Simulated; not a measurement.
FSi:
```
FSi
1.0
    3.92124     0.00000     0.00000
   -1.96062     3.39590     0.00000
    0.00000     0.00000    34.00000
Si F
2 2
Cartesian
  0.00000   2.26393  16.64436
  1.96062   1.13197  17.35564
  0.00000   2.26393  15.03554
  1.96062   1.13197  18.96446
```
Free-standing layer in the xy plane with vacuum along z and no interaction between images.

Relaxed with r²SCAN+D4.

### Question
Tabulate the total density of states from DFT-r²SCAN+D4 with PAW potentials.

### Answer
States/eV per cell of 4 atoms, means over 0.25 eV bins, energy of the bin centre from the valence-band maximum.

```csv
E (eV),total
-7.85,3.60
-7.60,0.00
-7.35,0.00
-7.10,0.00
-6.85,0.00
-6.60,4.52
-6.35,8.24
-6.10,4.05
-5.85,7.46
-5.60,8.80
-5.35,3.22
-5.10,2.89
-4.85,0.78
-4.60,0.16
-4.35,1.54
-4.10,1.36
-3.85,0.88
-3.60,0.67
-3.35,0.54
-3.10,0.46
-2.85,0.40
-2.60,0.94
-2.35,0.92
-2.10,0.96
-1.85,0.99
-1.60,1.11
-1.35,1.52
-1.10,1.20
-0.85,0.84
-0.60,0.66
-0.35,0.54
-0.10,0.36
0.15,0.00
0.40,0.00
0.65,0.00
0.90,0.11
1.15,0.29
1.40,0.44
1.65,0.58
1.90,1.30
2.15,1.30
2.40,0.81
2.65,0.66
2.90,0.54
3.15,0.46
3.40,1.23
3.65,1.66
3.90,2.13
4.15,1.43
4.40,1.49
4.65,1.09
4.90,0.96
5.15,1.80
5.40,1.31
5.65,1.27
```

Space group P-3m1 (capped honeycomb (chair)-type). The layer was typed in or built on a layer type; whether it exists free-standing was not checked. Symmetry was held in the r²SCAN+D4 relaxation; its stability against distortions is not shown here.

Potentials: the later of the program's two PAW sets.
